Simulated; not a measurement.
Input:

CaS:
```yaml
crystal:
  lattice:
    - [0.00000, 2.85601, 2.85601]
    - [2.85601, 0.00000, 2.85601]
    - [2.85601, 2.85601, 0.00000]
  atoms:
    - { symbol: Ca, position: [0.00000, 0.00000, 0.00000] }
    - { symbol: S, position: [0.50000, 0.50000, 0.50000] }
```

This is the PBE-relaxed structure.

Question: All from the unnamed program at the PBE level (PAW), unless another level is named. Predict the static dielectric constant ε0 (ions relaxed, cell fixed).

Answer: 12.2.

Question: Give the electronic dielectric constant ε∞ (DFPT).

Answer: 4.99.

Question: Next, the Bader charges?

Answer: Ca +1.47, S -1.47 e.

Question: Give the Born charges (a third of the trace).

Answer: Ca +2.37, S -2.37 e.

Space group Fm-3m (rock salt). The cell was relaxed with PBE under the symmetry of its start; phonons on a q-mesh show no instability.

Potentials: the later of the program's two PAW sets.
